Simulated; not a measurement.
## EuF$_{2}$, a known structure type with other elements, at an estimated volume

```yaml
crystal:
  lattice:
    - [0.00000, 2.90941, 2.90941]
    - [2.90941, 0.00000, 2.90941]
    - [2.90941, 2.90941, 0.00000]
  atoms:
    - { symbol: Eu, position: [0.00000, 0.00000, 0.00000] }
    - { symbol: F, position: [0.25000, 0.25000, 0.25000] }
    - { symbol: F, position: [0.75000, 0.75000, 0.75000] }
```

Single point with r2SCAN, collinear spin. Cutoff 500 eV, PAW datasets, 7×7×7 Γ-centred k mesh, fermi-dirac filling (width 0.1 eV).

Magnetic state (reached from a saved solution, and it need not be the lowest): Eu1 up.

- Formation energy: -4.11 eV an atom against the elements' usual phases (free molecules for gases, crystals otherwise, with no correction for O₂ or N₂), so it is bound against them; other compounds may still compete. Relaxing would lower it.
- Charges: Bader charges in e: Eu +1.71, F -0.86. In the mean Eu gives up most and F takes most.
- Stress: The pressure is -0.4 GPa (compression positive), so with the atoms held at these fractions the cell is close to zero pressure.
- Moments: Eu1 +6.95 μB of spin moment in Bader basins; net size 7.00 μB a cell.
- Electronic structure: Counting bands on this mesh leaves a gap of 0.10 eV, but it is narrow, so a finer mesh and a narrower smearing would have to settle it.

Origin: a known structure type with other elements, at an estimated volume, so it need not be a known compound. Caveats: semilocal functionals often miss the gap of such magnets; the gap is not wide against the smearing; f shells without a U or exact exchange are poorly placed.

Time and hardware: the run behind this (3 atoms in its input) took 18 s of wall time on one thread (processor not recorded). The program was a development build.
